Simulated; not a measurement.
BaTiO3:
```
CELL_PARAMETERS angstrom
      2.84031     1.63986     2.33133
     -2.84031     1.63986     2.33133
      0.00000    -3.27971     2.33133
ATOMIC_POSITIONS crystal
  Ba 0.00124 0.00124 0.00124
  Ti 0.51468 0.51468 0.51468
  O  0.48825 0.97868 0.48825
  O  0.48825 0.48825 0.97868
  O  0.97868 0.48825 0.48825
```

Relaxed with r²SCAN. Special points in fractions of this cell's reciprocal vectors: Γ (0.000, 0.000, 0.000); T (0.500, 0.500, 0.500); H2 (0.503, 0.497, 0.500); H0 (0.500, -0.497, 0.497); L (0.500, 0.000, 0.000); S0 (0.498, -0.498, 0.000); S2 (0.502, 0.000, 0.498); F (0.500, 0.000, 0.500).

Q: List the band energies nearest the valence-band maximum at these points for the unnamed program at the r²SCAN level (PAW).

A: In eV from the valence-band maximum; about four levels below and three above (degenerate sets whole), none deeper than 8.9 eV; points with the same levels are listed once.

```json
[
 {"k": "Γ", "below": "-1.08 -0.54 -0.42 -0.42", "above": "2.87 2.87 3.02"},
 {"k": "T", "below": "-2.29 -0.02 -0.02 0.00", "above": "4.67 4.85 4.85"},
 {"k": "L", "below": "-1.65 -1.54 -0.97 -0.84", "above": "3.01 4.15 4.27"},
 {"k": "S0", "below": "-1.62 -0.87 -0.82 -0.05", "above": "4.24 4.25 4.60"}
]
```

Space group R3m. This is a known low-temperature phase of the composition, computed here at zero pressure and temperature. The r²SCAN relaxation kept the symmetry of its start; of distortions, only those at the zone centre were tested. No spin polarisation was allowed. Scalar-relativistic: spin–orbit coupling is off unless named, which matters more the heavier the elements.

Potentials: the earlier of the program's two PAW sets. The files were generated under PBE; for other functionals the program regenerates the frozen cores, and for LDA and PBEsol the local potential too.
